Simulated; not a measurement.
## CdCo3N: strain energy, fitted

CdCo3N, Pm-3m, a = 3.820 Å. The structure is a COD entry; whether it is the stable form wasn't checked. The program: r2SCAN, PAW, 500 eV, Γ-centred 10×10×10 mesh on 5 atoms, Gaussian smearing 0.10 eV; collinear spin, largest moment 1.2 μB. Series: equal strain along all axes, cell held, atoms fixed by symmetry; x is the strain in per cent. y is the free energy over the unstrained cell, V0 = 11.144 Å³/atom.

| x (%) | y (meV/atom) |
| --- | --- |
| -4.5 | ? |
| -3.0 | 64.09 |
| -1.5 | 15.05 |
| 0.0 | 0.00 |
| 1.5 | 13.19 |
| 3.0 | 49.95 |
| 4.5 | 107.03 |

Question: Fit y = c2 x² + c3 x³ to the other rows, turn c2 into a modulus, and predict the missing energy.

Answer: Least squares on the rows shown. y = 6.3672 x² − 0.24367 x³. In eV per unit strain² c2 is 63.67; the stiffness is B for this strain (E = 9/2 B V0 ε², shape held): 2 × 63.67 × 160.2 / (9 × 11.144) = 203 GPa. At x = -4.5 the fit asked for gives 151.14 meV/atom. The run gave 153.13 meV/atom, so the fit is 1.99 meV/atom too low, 1.3 % of the span of the series, against an rms of 0.41 meV/atom on the fitted rows. The row lies outside the fitted range. With a term in x⁴ added, a fit to the same known rows predicts 154.74 meV/atom, which misses by about as much or more on the other side: the known rows don't fix the higher terms. 

The state reached may not be the lowest one. Moments started parallel, and an antiferromagnetic order may lie lower.

Run times: 7 of the runs behind this (r2SCAN single point; inputs of 5 atoms) took 75 s to 4.1 min of wall time each (median 2.7 min), on one thread of Intel Xeon Platinum 8259CL (Skylake/Cascade Lake). Launch command: `dft run input.yaml --threads 1 --pin off --max-ram 2560MiB --backend cpu --events-out ev --progress --plain --runs-dir out`. The hosts were shared, so the times are rough. The program was a development build.
